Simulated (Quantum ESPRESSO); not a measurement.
```
CELL_PARAMETERS angstrom
      1.88982    -3.32855     0.00000
      1.88982     3.32855     0.00000
      0.00000     0.00000     5.34597
ATOMIC_POSITIONS crystal
  Ca 0.16217 0.83783 0.75000
  Ca 0.83783 0.16217 0.25000
  H  0.83110 0.16890 0.75000
  H  0.16890 0.83110 0.25000
  H  0.50000 0.50000 0.50000
  H  0.50000 0.50000 0.00000
```
Geometry: a computed entry of the Materials Project; it was not checked against measured cells. It is CaH2 in Cmcm; whether this form has been observed was not checked. Stability against distortions was not tested.

A lattice sum over point charges, one formal value an element (Ca +2, H -1), with no Sternheimer factor, costs far less than a self-consistent run. Taken along the main axis of each site's self-consistent tensor, it gives:

| site | V along that axis, point charges (a.u.) |
|---|---|
| Ca (atoms 1, 2) | 0.027 |
| H1 (atoms 3, 4) | -0.023 |

### Question
How do the values of a PBE PAW density (pw.x of a modified build of Quantum ESPRESSO, JTH datasets) with the all-electron reconstruction of Petrilli and co-workers compare?

### Answer
| site | Vzz, PAW (a.u.) | PAW over point charges |
|---|---|---|
| Ca | 0.379 | 14 |
| H1 | -0.025 | 1.1 |
  Cores are frozen. Against all-electron runs on small test molecules, this scheme's |Vzz| missed by −3 to +1 % on H. Ca had no test against all-electron runs.
